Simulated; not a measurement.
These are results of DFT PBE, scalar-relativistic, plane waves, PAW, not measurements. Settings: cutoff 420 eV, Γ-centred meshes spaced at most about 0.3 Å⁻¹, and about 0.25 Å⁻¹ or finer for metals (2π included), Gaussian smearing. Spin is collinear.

All energies are static (0 K, no zero-point motion).

Compare these two cells of MnI3, each relaxed at this level.

A. (parallel moments up to 4.8 μB)

```xyz
4
Lattice="5.1305 0.0000 0.0000 0.0000 5.1305 0.0000 0.0000 0.0000 5.1305" Properties=species:S:1:pos:R:3 pbc="T T T"
Mn    0.0000    0.0000    0.0000
I     0.0000    2.5653    2.5653
I     2.5653    0.0000    2.5653
I     2.5653    2.5653    0.0000
```

B. (opposed, unequal moments (Mn +4.7, I -0.1, I -0.4 μB) on the magnetic atoms; signs in the order of the file + 0 0 −)

```xyz
4
Lattice="0.0000 3.9846 3.9846 3.9846 0.0000 3.9846 3.9846 3.9846 0.0000" Properties=species:S:1:pos:R:3 pbc="T T T"
Mn    0.0000    0.0000    0.0000
I     5.9769    5.9769    5.9769
I     1.9923    1.9923    1.9923
I     3.9846    3.9846    3.9846
```

**Question.** Which is lower in energy, and by how much?

**Answer.** B is lower, by 166 meV/atom. A has space group Pm-3m (No. 221), 33.8 Å³/atom and no gap on its mesh; B has the BiF3 (D0_3) type, space group Fm-3m (No. 225), 31.6 Å³/atom and no gap. Counting I atoms around Mn (those within 1.25 times the shortest such distance or 1.15 times the sum of covalent radii; a plus sign parts nearer from farther groups; the shortest distance is added where it is long for a bond), A has Mn 12 from 3.6 Å and B has Mn 8+6 from 3.5 Å. The denser one is the lower, and pressure would at first widen the difference. Even the lower one lies +0.46 eV/atom against the reference forms of the elements (uncorrected), so neither is stable at this level. In A, around Mn lie 12 I at 3.63 Å; I is surrounded by 4 Mn at 3.63 Å and 8 I at 3.63 Å. In B, Mn is surrounded by 8 I at 3.45 Å and 6 I at 3.98 Å; around I on a site of symmetry -43m lie 4 I at 3.45 Å, 4 Mn at 3.45 Å and 6 I at 3.98 Å; I on a site of symmetry m-3m is surrounded by 8 I at 3.45 Å and 6 Mn at 3.98 Å. Both come from invented guesses.

Spin–orbit coupling, which can matter for I, is left out. No Hubbard U is applied to the 3d shell of Mn. The magnetic state reached may not be the lowest. Cells relaxed within their symmetry can be saddle points. Some types were kept out of the candidates beforehand, so the set may lack a known form.
